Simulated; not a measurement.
TiPbO₃ (cubic perovskite, Pm-3m) at seven volumes, PBE in a plane-wave PAW code, scaled uniformly. One row is withheld.

```json
[
 {"V (Å³/atom)": "11.357", "P (GPa)": "20.14"},
 {"V (Å³/atom)": "11.732", "P (GPa)": "12.30"},
 {"V (Å³/atom)": "12.106", "P (GPa)": "?"},
 {"V (Å³/atom)": "12.481", "P (GPa)": "0.00"},
 {"V (Å³/atom)": "12.855", "P (GPa)": "-4.79"},
 {"V (Å³/atom)": "13.230", "P (GPa)": "-8.85"},
 {"V (Å³/atom)": "13.604", "P (GPa)": "-12.29"}
]
```

Problem. Fit the shown pressures and predict the withheld one.

Solution. P = (3/2)B₀(x^(7/2) − x^(5/2))[1 + (3/4)(B′ − 4)(x − 1)] with x = (V₀/V)^(2/3). Least squares on the six rows gives V₀ = 12.481 Å³/atom, B₀ = 173 GPa, B′ = 4.46. At V = 12.106, x = 1.0205 and P = 5.65 GPa. The run itself gave 5.65 GPa.

This is a known high-temperature phase of the composition, computed here at zero pressure and temperature. The cell was relaxed with PBE under the symmetry of its start. At this level the phase is dynamically unstable (imaginary phonons). The run is not spin-polarised. Spin–orbit coupling is left out wherever it is not named.

Potentials: the later of the program's two PAW sets.
